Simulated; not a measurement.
**Sc2Al and its competing phases**

Theory: DFT PBE, scalar-relativistic, plane waves, PAW. Settings: cutoff 420 eV, Γ-centred meshes spaced at most about 0.3 Å⁻¹, and about 0.25 Å⁻¹ or finer for metals (2π included), Gaussian smearing. No spin polarisation.

The zero of energy is the elements' standard structures at the same level; no fitted shifts are applied.

All energies are static (0 K, no zero-point motion).

The competitors are the elements and 5 reference phases of this chemical system (from databases or known types: Sc2Al, Sc3Al, ScAl, ScAl2, ScAl3), relaxed at the same level; other known phases may be missing.

The candidate was reached from: MoSi2 (C11b) type (I4/mmm).

```
Sc Al
1.0
    -1.58467    1.58467    6.36472
     1.58467   -1.58467    6.36472
     1.58467    1.58467   -6.36472
Sc Al
2 1
Direct
  0.65438 0.65438 0.00000
  0.34562 0.34562 0.00000
  0.00000 0.00000 0.00000
```

Task: Where does it stand against these competitors?

Result: Not the lowest form: another structure of the same formula lies lower. Its formation energy is -0.307 eV/atom. The lowest competing phase at this composition is this:

| phase | space group | source | share of atoms | ΔE_f (eV/atom) |
| --- | --- | --- | --- | --- |
| Sc2Al | P6_3/mmc (No. 194) | Materials Project | 1.0000 | -0.350 |

The candidate lies 43 meV/atom above this phase. The candidate matches no cell in the subsets of the Crystallography Open Database and the Materials Project at hand. That margin is within the range where metastable phases are often made. Checks: no imaginary mode at Γ (other wave vectors untested).
